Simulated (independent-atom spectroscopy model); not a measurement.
X-ray reflectivity of ZnO / GaAs

Model calculation of the specular X-ray reflectivity by Parratt recursion with Névot-Croce roughness and Henke factors; no beam divergence or background; θ is the grazing angle of incidence, not 2θ. Photon energy 10000 eV; layers from the top.

```
layer  density (g/cm³)  thickness (nm)  roughness of its top (nm)
  ZnO             5.57            29.4                       0.72
 GaAs             5.32       substrate                       0.44
```

(θ (°), log₁₀ R): (0.080, -0.03), (0.110, -0.04), (0.140, -0.06), (0.170, -0.08), (0.200, -0.11), (0.230, -0.18), (0.260, -0.42), (0.290, -0.97), (0.320, -1.17), (0.350, -1.55), (0.380, -1.72), (0.410, -1.82), (0.440, -2.13), (0.470, -2.28), (0.500, -2.29), (0.530, -2.51), (0.560, -2.76), (0.590, -2.74), (0.620, -2.81), (0.650, -3.07), (0.680, -3.21), (0.710, -3.15), (0.740, -3.27), (0.770, -3.56), (0.800, -3.61), (0.830, -3.54), (0.860, -3.70), (0.890, -4.00), (0.920, -3.98), (0.950, -3.92), (0.980, -4.12), (1.010, -4.42), (1.040, -4.33), (1.070, -4.28), (1.100, -4.52), (1.130, -4.83), (1.160, -4.69), (1.190, -4.64), (1.220, -4.92), (1.250, -5.25)

The reflectivity stays below one half from 0.26° on. Away from its ends the grid shows 5 minima deeper than 0.02 in log₁₀ R, and log₁₀ R is -5.3 at 1.25°.
